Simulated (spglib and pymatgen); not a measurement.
# NiSb: a form to analyse

Space group P6₃/mmc (No. 194); a = b = 3.9297 Å, c = 5.1162 Å, α = β = 90.00°, γ = 120.00°

```json
[
 {"atom": "Ni", "site": "2a", "symmetry": "-3m.", "x": "0.0000", "y": "0.0000", "z": "0.0000"},
 {"atom": "Sb", "site": "2c", "symmetry": "-6m2", "x": "0.3333", "y": "0.6667", "z": "0.2500"}
]
```

Q: Which reflections appear in the electron diffraction pattern down [211]?

A: one of each Friedel pair, out to 0.80 1/Å (kinematic intensities, thin crystal, no double diffraction; above 0.5 % of the strongest):

| hkl | g (1/Å) | d (Å) | I (%) |
|---|---|---|---|
| 1 -1 -1 | 0.353 | 2.834 | 55 |
| 0 1 -1 | 0.353 | 2.834 | 55 |
| 1 0 -2 | 0.489 | 2.045 | 51 |
| 1 -2 0 | 0.509 | 1.965 | 100 |
| 2 -2 -2 | 0.706 | 1.417 | 25 |
| 0 2 -2 | 0.706 | 1.417 | 25 |
| 2 -3 -1 | 0.802 | 1.247 | 11 |
| 1 -3 1 | 0.802 | 1.247 | 11 |

The structure is the DFT-relaxed one (GGA, GGA+U or r2SCAN) of Materials Project entry mp-810. By spglib and pymatgen, symprec 0.01 Å.
